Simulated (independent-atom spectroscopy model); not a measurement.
## Ion backscattering of Li₄Mn₃Cu₃Te₂O₁₆

Material: Li₄Mn₃Cu₃Te₂O₁₆, density 4.876 g/cm³ (from a DFT-relaxed cell). Simulated ion backscattering from a thin film (Rutherford cross sections with L'Ecuyer screening, mean atomic weights, no energy loss or resonances); ideal resolution, and atoms about as light as the ion give no peak.

Conditions: 0.1 MeV ¹H ions, scattering angle 170°.

```
energy (keV)  assignment  relative intensity  kinematic factor  cross section (b/sr)
        56.0          Li                0.70            0.5597                  1.13
        77.9           O                20.6            0.7786                  8.29
        93.0          Mn                36.9            0.9298                  79.2
        93.9          Cu                49.3            0.9390                   106
        96.9          Te               100.0            0.9691                   322
```
